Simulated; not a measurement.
Given:

Fe$_{3}$Si:
```
Fe3Si
1.0
    2.97751     0.00000     0.00000
    0.00000     2.97751     0.00000
    0.00000     0.00000     5.17424
Fe Si
3 1
Direct
  0.50000   0.50000   0.76193
  0.50000   0.50000   0.23807
  0.00000   0.00000   0.50000
  0.00000   0.00000   0.00000
```
The run is spin-polarised.

This is the r²SCAN-relaxed structure.

### Question
All from r²SCAN (plane waves, PAW), unless another level is named. Give the magnetic order.

### Answer
ferromagnetic.

### Question
And the Bader charges?

### Answer
Fe -0.04 to +0.14, Si -0.05 e.

Space group P4/mmm. The first step of the workflow began from a Materials Project structure, measured or hypothetical; the Crystallography Open Database copy checked does not list it. COD files the formula under space group No. 225, so this cell is another polymorph or a model. Its standing as an ambient phase is unchecked. Symmetry was held in the r²SCAN relaxation; whether a distortion lowers the energy is not shown. Spin order of the final state: ferromagnetic, chosen from 5 collinear starts compared on coarse meshes (ties went to the first, and starts can fall back to one state), not a proven ground state. Other orbital occupations within this spin state were not tried. For itinerant 3d metals, meta-GGAs of the SCAN family and hybrids are commonly reported to give too large moments.

Potentials: the later of the program's two PAW sets.
